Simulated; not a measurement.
Input file for the program:

Input:
```yaml
crystal:
  lattice:
    - [0.0, 2.5537426887, 2.5537426887]
    - [2.5537426887, 0.0, 2.5537426887]
    - [2.5537426887, 2.5537426887, 0.0]
  atoms:
    - { symbol: Tb, position: [0.0, 0.0, 0.0], spin: 6.84 }
kpoints:
  mp_grid: { grid: [14, 14, 14] }
hamiltonian:
  xc: r2scan
  pseudopotentials: { kind: paw }
magnetization: { spin_polarized: true }
scf:
  occupations: { method: gaussian, width: 0.1 }
checkpoint: { read: metal.run }
output: { bader: true, populations: true }
```

Output (shortened):

```
Tb: projections on atomic orbitals take those of the free atom [Kr 4d10] 4f9 5s2 5p6 5d0 6s2, of charge +0.00 (hamiltonian.pseudopotentials.projection_atoms) …
Pseudopotential: Tb, paw, valence charge 19
Functional definition: r2SCAN
Crystal: 1 atoms, lattice volume = 33.309 Å³
Basis set: ecut = 500 eV, 869 PW (Γ), exchange–correlation on 108×108×108 points (64 copies of the dense FFT grid, shifted against one another)
Bands: 21, of which v1, the nominal top of the filled ones, is band 10 counted from 1 (9 counted from 0)
Symmetry: 48 space group operations
Space group: Fm-3m (ITA 225), of the structure as read, at distance tolerance 3.2e-5 Å
k-points: 104 of 2744
Stability of the state it starts from, as read at its close in the collinear treatment (another_mixer)
Starting moments: Σ|m| = 6.84 μB on 1 of 1 site; this step starts from the density that it was given
iter 1 solved again at ethr=1.64e-8 eV; its pass at ethr=3.10e-3 eV (dr2=3.11e-6 eV) is discarded
SCF iter   1: F=—  HF=-9956.852402 eV  |F-HF|=—  |Δ(HF+E_count)|=         —  Δρ=3.44e-7 (↑1.07e-7 ↓3.44e-7)  dr2=6.57e-12  dr2_τ=2.81e-12  dr2_m=1.22e-11  M=6.896 μB ∫|m|=6.897 μB  β_m=1.20  ethr=1.64e-8  ⟨swp⟩=4.1  Hψ=33709  notcnv=0
preconditioner: auto → Kerker (q_TF=auto, 2.485 Å⁻¹)
spin=Collinear: Kerker preconditioning applied to the charge; magnetization (m = ρ↑ − ρ↓) channel mixes plain (no charge-response kernel on spin).
SCF iter   2: F=-9956.852402 eV  HF=-9956.852402 eV  |F-HF|=1.46e-10  |Δ(HF+E_count)|=   4.25e-8  Δρ=4.79e-7 (↑2.62e-7 ↓4.79e-7)  dr2=1.36e-10  dr2_τ=2.70e-12  dr2_m=7.17e-12  M=6.896 μB ∫|m|=6.897 μB  ethr=1.00e-12  ⟨swp⟩=6.1  Hψ=15271  notcnv=0
SCF 1 converged in 2 iterations: F = -9956.852402 eV  dr2 = 1.36e-10
Crystal: 1 atoms, lattice volume = 33.309 Å³
Symmetry: 8 space group operations
k-points: 376 of 2744
iter 1 solved again at ethr=1.00e-12 eV; its pass at ethr=5.26e-6 eV (dr2=1.36e-10 eV) is discarded
SCF iter   1: F=—  HF=-9956.852402 eV  |F-HF|=—  |Δ(HF+E_count)|=         —  Δρ=4.79e-7 (↑2.62e-7 ↓4.79e-7)  dr2=1.36e-10  dr2_τ=2.69e-12  dr2_m=7.16e-12  M=6.896 μB ∫|m|=6.897 μB  ethr=1.00e-12  ⟨swp⟩=1.0  Hψ=86802  notcnv=0
preconditioner: auto → Kerker (q_TF=auto, 2.485 Å⁻¹)
spin=Collinear: Kerker preconditioning applied to the charge; magnetization (m = ρ↑ − ρ↓) channel mixes plain (no charge-response kernel on spin).
SCF iter   2: F=—  HF=-9956.852375 eV  |F-HF|=—  |Δ(HF+E_count)|=   2.65e-5  Δρ=5.76e-5 (↑5.76e-5 ↓1.84e-5)  dr2=3.40e-7  dr2_τ=1.53e-8  dr2_m=1.58e-7  M=6.896 μB ∫|m|=6.898 μB  ethr=5.26e-6  ⟨swp⟩=1.5  Hψ=61276  notcnv=0
SCF iter   3: F=-9956.852402 eV  HF=-9956.852402 eV  |F-HF|=3.68e-8  |Δ(HF+E_count)|=   2.65e-5  Δρ=9.18e-6 (↑2.05e-6 ↓9.18e-6)  dr2=2.92e-8  dr2_τ=2.18e-11  dr2_m=4.76e-9  M=6.896 μB ∫|m|=6.897 μB  ethr=5.26e-10  ⟨swp⟩=2.0  Hψ=37496  notcnv=0
an SCF along what the orbitals of the run's state read of its open shells (or to have them read …
Stability not checked (another_mixer)
SCF converged after 2 iterations
Magnetization: 6.8958 μB (12.9479 up, 6.0521 down)
Absolute magnetization: 6.8974 μB (∫|ρ↑−ρ↓|, with the PAW one-centre terms)
Spin contamination: 0.0259 ħ² per cell (⟨S²⟩ above its minimum at these occupations)
Per-site moments (μB) at R_I (Å): [(6.5373334745412714, 1.4897592373829025)]
Free energy (F): -9956.852402 eV
Harris-Foulkes:  -9956.852402 eV  (|F-HF|=1.46e-10)
Internal energy: -9956.844356 eV  (E = F + TS)
E sigma→0 (E₀):  -9956.848379 eV
Entropy (-TS):   -0.008046 eV (-8.046 meV/atom)
Fermi energy:    11.923012 eV
--- Per-component energies (eV) ---
  E_band       = -50.219380
  E_kinetic    = 354.208631
  E_local      = -2871.872019  (includes V_loc(G=0)·N_el)
  E_nonlocal   = 655.418292
  E_hartree    = 1151.791129
  E_xc         = -180.860063
  E_vxc        = -226.968018  (∫ρ·V_xc dr)
  E_paw        = -6732.769663  (= ΣΔE_a)
  E_vpaw       = -277.493469  (= ΣTr[D̂ρ^β])
  E_aug_tail   = -0.000002  (compensation charges beyond the density's cutoff)
  E_vtau       = 12.904175  (kinetic-family band-sum trace: ∫τ·v_τ [+ j·A + Jᵃ·Aᵃ] dr)
  E_ewald      = -2333.179487
  E_core_change = 0.418826  (= ΣΔE_core)
  E_smearing   = -0.008046  (= −TS)
  E_closure    =  0.000000  (closes the sum)
  Σ components = -9956.852402   (vs F -9956.852402, Δ=0.00e0)
  [band-id]    e_kinetic+e_local+e_nonlocal+2·e_hartree+e_vxc+e_vpaw+e_augmentation_tail+e_vtau = -50.220153   (vs E_band -50.219380, Δ=-7.74e-4)
--- Band table (eV; the first three rows and the last of 208) ---
  k-point 0 ↑: bands = ["-36.6213", "-12.1938", "-12.1938", "-12.1938", "6.1538", "6.1538", "6.1538", "6.1971", "6.2415", "6.2415", "6.2415", "7.2797", "13.3526", "13.3526", "13.3526", "15.6462", "15.6462", "20.8039", "24.8882", "24.8882", "24.8882"]
  k-point 1 ↑: bands = ["-36.6186", "-12.2272", "-12.1980", "-12.1980", "6.1503", "6.1564", "6.1564", "6.2363", "6.2363", "6.2417", "6.3399", "7.2836", "13.1838", "13.4236", "13.4236", "15.5740", "15.5740", "21.1366", "24.1700", "25.1649", "25.1649"]
  k-point 2 ↑: bands = ["-36.6111", "-12.3194", "-12.2097", "-12.2097", "6.1468", "6.1637", "6.1637", "6.2226", "6.2226", "6.2422", "6.7422", "7.2955", "12.7789", "13.5880", "13.5880", "15.4446", "15.4446", "21.9125", "23.1896", "25.9415", "25.9415"]
  k-point 103 ↓: bands = ["-33.1771", "-10.2145", "-10.1241", "-9.9748", "11.1025", "11.2088", "12.3210", "12.3324", "12.5007", "13.1015", "13.1619", "13.2981", "13.3586", "13.8880", "15.9262", "19.3639", "21.1054", "21.3704", "21.4785", "24.5656", "30.5023"]
--- Löwdin populations: 1 site ---
  site symbol       q [e]    m [muB]
     0     Tb     18.9283     6.8384
  spilling = 0.003774 (of n_electrons = 19.000000)
--- Bader charges: 1 site ---
  site symbol  charge [e]  shift [e] shared [e]    m [muB]
     0     Tb      0.0045     0.0000     0.0000     6.8935
  maxima off the nuclei: 2, with 0.0045 electrons
  on the straight line to a nucleus their density falls by 1.0e-4 of itself; PAW files or a low cutoff
  can make one that falls by little (a run on other files and one at a higher cutoff tell): if they did, read the shared
  charge, to which what the maxima have on the atom's side is counted
  shift: an alarm, by how much a part of what the PAW files miss would move the charge. Where it is large, compare
  with a run on PAW files of another source; a small one proves nothing
  estimated error of the sums over rays = 3.5e-5 e
```

Cost: very roughly 2.8 core-minutes on shared cores.

The cell is a constructed one: a structure type filled with these elements; the Crystallography Open Database copy checked does not list it. It is not the phase usual at ambient conditions (space group No. 194). The r²SCAN relaxation kept the symmetry of its start; its stability against distortions is not shown here. The final state is ferromagnetic, chosen from 3 collinear starts compared on coarse meshes (ties went to the first, and starts can fall back to one state), not a proven ground state. The 4f shell is in the valence, and the state reached may lie above the lowest one. Other orbital occupations within this spin state were not tried. No Hubbard U is applied. Spin–orbit coupling is left out wherever it is not named.

Potentials: the later of the program's two PAW sets.

The program is a plane-wave DFT code.
